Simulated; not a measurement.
One crystal and one scan (energy against volume) at two levels, PBE (plane waves to 420 eV, PAW, scalar-relativistic) and PBEsol (plane waves to 420 eV, PAW, scalar-relativistic), each from its own relaxed cell and on its own mesh. The cell shown is that of PBE.

CoPtO2 (space group R-3m)

```yaml
crystal:
  lattice:
    - [1.42693, 0.82384, 5.96626]
    - [-1.42693, 0.82384, 5.96626]
    - [0.00000, -1.64768, 5.96626]
  atoms:
    - { symbol: Co, position: [0.50000, 0.50000, 0.50000] }
    - { symbol: Pt, position: [0.00000, 0.00000, 0.00000] }
    - { symbol: O, position: [0.11236, 0.11236, 0.11236] }
    - { symbol: O, position: [0.88764, 0.88764, 0.88764] }
```

This relaxed cell (volume V₀) is scaled evenly in all directions, its shape held. The atoms relax within the cell's symmetry.

E stands for the smeared free energy. CoPtO2 is run without spin polarisation and with no Hubbard U. CoPtO2 was relaxed with its symmetry unable to fall. Spin-orbit coupling is left out, though Pt is heavy. The relaxation of CoPtO2 began in P1 and ended in this group. This structure of CoPtO2 comes from the Materials Project and wasn't matched to a measured cell, so whether it has been observed is unchecked. With the shape held, the modulus is that of even scaling; a crystal free to change shape is softer. Both scans cover V/V₀ from 0.840 to 1.160.

ΔE (meV/atom), each from the relaxed starting cell of its own level:

| V/V₀ | PBE | PBEsol |
|---|---|---|
| 0.840 | 285 | 312 |
| 0.880 | 146 | withheld |
| 0.920 | 60 | 65 |
| 0.960 | 14 | 15 |
| 1.000 | 0 | 0 |
| 1.040 | 12 | 13 |
| 1.080 | 43 | 47 |
| 1.120 | 90 | 99 |
| 1.160 | 150 | 165 |

Task: Estimate the PBEsol value at 0.880 from the PBE value there and the ratio of the two levels in the two nearest given rows on that side of the minimum.

Result: At 0.840 and 0.920 the ratio PBEsol/PBE averages 1.089, which gives 1.089 × 146 = 159 meV/atom. The calculation gives 160 meV/atom, +9.6 % against PBE.

(A scan under strain: stresses follow from slopes of the energy per volume, elastic moduli from its curvatures.)
